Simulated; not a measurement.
### Question
Sr$_{3}$AsN (anti-perovskite, space group No. 221) is relaxed with DFT-PBEsol with PAW potentials. What lattice parameters of the conventional cell result?

### Answer
a = 5.041 Å.

### Question
Is it a metal or does it have a gap at this level?

### Answer
A gap of 0.38 eV, direct.

Space group Pm-3m (anti-perovskite). The workflow started from a Materials Project entry (that database holds measured and hypothetical structures alike); the Crystallography Open Database copy checked does not list it. Whether it is the stable phase at ambient conditions was not checked. The cell was relaxed with PBEsol under the symmetry of its start; its stability against distortions is not shown here. Spin–orbit coupling is left out wherever it is not named.

Potentials: the later of the program's two PAW sets.
